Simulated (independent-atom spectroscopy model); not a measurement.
# Neutron scattering length density of BaWO₄

Material: BaWO₄, density 6.256 g/cm³ (from a DFT-relaxed cell). Computed from tabulated neutron scattering lengths and cross sections; absorption goes as the wavelength, and magnetic scattering is left out.

Input settings:

```yaml
task: "neutron"
elements: ["Ba", "W", "O"]
counts: [1, 1, 4]
density: 6.256   # g/cm^3
wavelength: 4.0   # A
hydrogen: "none present"
```

Wavelength 4 Å.

| Quantity | Value |
| --- | --- |
| Scattering length density | 3.23 × 10⁻⁶ Å⁻² |
| Critical q | 0.0127 Å⁻¹ |
| Absorption coefficient | 0.422 cm⁻¹ |
| Incoherent coefficient | 0.0174 cm⁻¹ |
| N × coherent cross section (no crystal structure) | 0.226 cm⁻¹ |
| 1/e length, absorption and incoherent | 22.8 mm |
| X-ray scattering length density at Cu Kα (rₑNΣf₁, Henke) | 43.0 × 10⁻⁶ Å⁻² |
